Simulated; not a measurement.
**zincblende-structured HoBi**

Computed with an electronic-structure code (plane waves, PAW, 420 eV cutoff): PBE, scalar-relativistic, collinear spin, 8×8×8 k-mesh, Gaussian smearing of 0.05 eV; PAW files: the program's generated set soft_2.

```cif
data_structure
_symmetry_space_group_name_H-M 'P 1'
_symmetry_Int_Tables_number 1
_cell_length_a 5.0705
_cell_length_b 5.0705
_cell_length_c 5.0705
_cell_angle_alpha 60.000
_cell_angle_beta 60.000
_cell_angle_gamma 60.000
_cell_volume 92.18
loop_
_atom_site_label
_atom_site_type_symbol
_atom_site_fract_x
_atom_site_fract_y
_atom_site_fract_z
_atom_site_occupancy
Ho1 Ho 0.00000 0.00000 0.00000 1
Bi1 Bi 0.25000 0.25000 0.25000 1
```

This is a trial structure; measured cells of the compound in the Crystallography Open Database are in space group Fm-3m (rock salt).

Magnetic state: ferromagnetic, site spin moments Ho 3.68; Bi 0.13 μB.

The cell is relaxed to zero pressure at this level.

Path: Γ–X–U | K–Γ–L–W–X, with Γ = (0.000, 0.000, 0.000), X = (-0.500, -0.500, 0.000), U = (-0.375, -0.375, 0.250), K = (-0.375, 0.000, 0.375), L = (0.000, 0.000, 0.500), W = (-0.500, -0.250, 0.250) in reciprocal vectors of the calculation's cell.

Levels between -4 and 4 eV from the Fermi level at the path's named points:
| point | spin | below E_F (eV) | above E_F (eV) |
| --- | --- | --- | --- |
| Γ | up | -3.41 -3.39 -3.37 -3.10 -2.49 -2.49 -2.47 -0.52 -0.50 -0.46 | 1.63 3.00 3.01 |
| Γ | down | -0.81 -0.78 -0.77 -0.28 -0.26 -0.20 | 0.02 0.56 0.58 0.61 1.82 3.38 3.38 |
| X | up | -3.42 -3.38 -3.38 -3.12 -2.51 -2.49 -2.47 -2.00 -0.14 -0.09 | 1.53 2.51 3.52 3.70 3.72 |
| X | down | -1.88 -0.77 -0.74 -0.71 -0.21 | 0.04 0.31 0.56 0.58 0.65 1.74 2.81 3.94 |
| U and K | up | -3.41 -3.38 -3.38 -3.12 -2.50 -2.48 -2.47 -1.69 -0.83 -0.16 | 1.75 2.96 3.13 |
| U and K | down | -1.56 -0.81 -0.75 -0.72 -0.60 -0.11 | 0.17 0.56 0.57 0.63 2.01 3.30 3.52 |
| L | up | -3.41 -3.38 -3.38 -3.11 -2.49 -2.49 -2.48 -1.89 -0.33 -0.29 | 2.71 3.20 3.20 3.96 |
| L | down | -1.73 -0.79 -0.78 -0.72 -0.16 -0.07 | 0.12 0.56 0.58 0.59 3.00 3.59 3.59 |
| W | up | -3.42 -3.38 -3.38 -3.12 -2.49 -2.49 -2.47 -1.45 -1.14 -0.19 | 1.69 2.95 3.27 3.83 |
| W | down | -1.36 -0.94 -0.77 -0.74 -0.68 -0.04 | 0.05 0.56 0.57 0.62 1.96 3.33 3.65 |

By these bands, is it a metal or an insulator, and if it has a gap, where are the band edges on this path?

A semimetal or zero-gap crystal: the filled and empty bands only touch or barely overlap.

Formal charges Ho³⁺, Bi³⁻ leave Ho³⁺ with an open 4f¹⁰ shell. The run still finds no gap: within 0.1 eV of the Fermi level the projected states are 56 % Ho 4f, 33 % Bi 6p, 11 % Ho 5d. 

Cost: 96 s on 2 threads of Arm Neoverse V1 (shared host), peak memory 1 GiB.

Semilocal functionals without a Hubbard U often give a metal, as here, for f-electron compounds that are insulators. Spin–orbit coupling, which matters for such heavy elements, is left out. The run wasn't fully tested for a lower electronic state. The order of the orbitals lowers the symmetry, along an axis that is one of several equivalent ones. Site moments are of spin, integrated over atomic spheres. No antiparallel order was tried.

The state of the open shells isn't shown to be the lowest, and forces and pressures are less sure for it.
